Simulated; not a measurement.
**Calculated ¹¹⁹Sn Mössbauer parameters for SnSe**

Cell: a COD entry whose atoms were relaxed with PBE, the cell held.

```cif
data_SnSe
_symmetry_space_group_name_H-M 'Pnma'
_symmetry_Int_Tables_number 62
_cell_length_a 11.4200
_cell_length_b 4.1900
_cell_length_c 4.4600
_cell_angle_alpha 90.000
_cell_angle_beta 90.000
_cell_angle_gamma 90.000
loop_
_atom_site_label
_atom_site_type_symbol
_atom_site_symmetry_multiplicity
_atom_site_Wyckoff_symbol
_atom_site_fract_x
_atom_site_fract_y
_atom_site_fract_z
Sn Sn 4 c 0.1178 0.2500 0.1028
Se Se 4 c 0.3579 0.2500 0.0207
```

One atom of each set is listed.

The numbers come from a DFT calculation (PBE, plane waves and PAW, scalar-relativistic, 420 eV cutoff, Γ-centred 3×7×6 k-points, Fermi–Dirac smearing 0.02 eV).

Isomer shifts (against SnO₂) follow from the electron density at the nucleus, δ = α(ρ − ρ₀), with α = 0.099 mm s⁻¹ a₀³ and ρ₀ = 183191.44 a₀⁻³ from a line fitted to 8 measured compounds at this level of theory (rms miss 0.12 mm/s). ΔE_Q = ½eQV_zz(1 + η²/3)^½ with Q = -0.132 b for the 23.9 keV state.

**Question.** Give the isomer shift and quadrupole splitting of each Sn site.

**Answer.** 

```tsv
site	atoms	first shell	ρ − ρ₀ (a₀⁻³)	δ (mm/s)	ΔE_Q (mm/s)	η
Sn	4	3 Se at 2.77–2.82 Å; also 2 Se at 3.35 Å	33.6	3.32	0.79	0.24
```

The shift of Sn is typical of Sn(II).

Without spin–orbit coupling (the program notes it for Sn) the gradients can shift by some per cent, and by up to a factor of two, as the program warns. Shifts outside the range of the fitted compounds (-0.5 to 3.2 mm/s for Sn) are extrapolations.

The run behind this (8 atoms in its input) took 2.6 min (wall time) on one thread of Arm Neoverse V1, with a peak memory of 0.71 GiB. Launch command: `dft run input.yaml --threads 1 --pin off --max-ram 3072MiB --backend cpu --events-out ev --progress --plain --runs-dir out`. The host was shared, so the time is rough. The program was a development build.
